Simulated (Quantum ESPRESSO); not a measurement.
## Quadrupole interaction in Ba₂H₂BrCl (changed cell)

```xyz
6
Lattice="4.5018 0.0000 0.0000 0.0000 4.5018 0.0000 0.0000 0.0000 7.4270" Properties=species:S:1:pos:R:3 pbc="T T T"
Ba     0.0000     2.2509     5.9631
Ba     2.2509     0.0000     1.4964
H      2.2509     2.2509     0.0055
H      0.0000     0.0000     0.0055
Br     2.2509     0.0000     4.8518
Cl     0.0000     2.2509     2.5318
```
The cell was made here from a computed Materials Project entry: one of 2 Cl replaced by Br, cell and atoms relaxed (PBE without dispersion, pw.x of a modified build of Quantum ESPRESSO, symmetry kept). The parent is BaHCl in P4/nmm; whether this form has been observed was not checked. The swapped cell is a model, not a known phase. Stability against distortions was not tested.

Computed: field gradients by the PAW reconstruction of the field gradient on a scalar-relativistic PBE ground state (Quantum ESPRESSO, JTH datasets), 30 Ha, k-mesh 5×5×3 through Γ.

| site | site symmetry | Vzz (a.u.) | η_Q | ∣C_Q∣ (MHz) |
|---|---|---|---|---|
| Ba1 (atom 1) | 4mm | 0.265 | 0.00 | 15.2 (¹³⁷Ba) |
| Ba2 (atom 2) | 4mm | 0.095 | 0.00 | 5.46 (¹³⁷Ba) |
| H (atoms 3, 4) | 2mm | under 0.02 | – | under 0.013 (²H) |
| Br (atom 5) | 4mm | -0.107 | 0.00 | 7.86 (⁷⁹Br) |
| Cl (atom 6) | 4mm | -0.076 | 0.00 | 1.45 (³⁵Cl) |

Quadrupole moments taken as inputs (sizes, barn, from the tables of PySCF and pymatgen): ¹³⁷Ba 0.245, ²H 0.00286, ⁷⁹Br 0.313, ³⁵Cl 0.0817.

Convention: |Vzz| is the largest principal value, η_Q = (Vxx − Vyy)/Vzz, |C_Q| = |eQVzz/h|. Cores are frozen. Against all-electron runs on small test molecules, this scheme's |Vzz| missed by −5 % on Br, −3 to −9 % on Cl. Ba had no test against all-electron runs. Spin–orbit coupling is left out, a limit on Ba. The structure is static (0 K, no zero-point motion).
